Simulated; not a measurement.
Consider the following.

HfS₂ (CdI2 type)

```
CELL_PARAMETERS angstrom
      7.21151     0.00000     0.00000
     -1.80288     3.12267     0.00000
      0.00000     0.00000     5.76790
ATOMIC_POSITIONS crystal
  Hf 0.00000 0.00000 0.00000
  Hf 0.50000 0.00000 0.00000
  S  0.16667 0.66667 0.25252
  S  0.66667 0.66667 0.25252
  S  0.33333 0.33333 0.74748
  S  0.83333 0.33333 0.74748
```

In this cell atom 2 (Hf, nearest neighbour S at 2.541 Å; its periodic images, 3.6 Å or more away, move with it) is moved by s along Cartesian z, unit vector (0.000, 0.000, 1.000); all other atoms and the cell stay fixed.

Level of theory: PBE-D3(BJ) (plane waves to 420 eV, PAW, scalar-relativistic). k mesh 9×9×5 (Γ-centred), Fermi-Dirac smearing 0.05 eV. E stands for the smeared free energy. HfS2 is run without spin polarisation. HfS2 was relaxed with its symmetry unable to fall. Spin-orbit coupling is left out, though Hf is heavy. The PAW data are the program's earlier set. The zero of ΔE is the undisplaced structure.

The scan covers s from -0.250 to 0.250 Å in 11 points.

Task: Is the energy the same for equal positive and negative displacements?

Result: Even: the same for both signs. With its periodic images moving along, the atom's site symmetry in this cell is 2/m.

Task: What is the force constant k = d²E/ds² of this move at s = 0?

Result: 11.2 eV/Å².

(For displaced atoms, the force is minus the slope of the energy, and its curvature is a force constant, which sets phonon frequencies.)
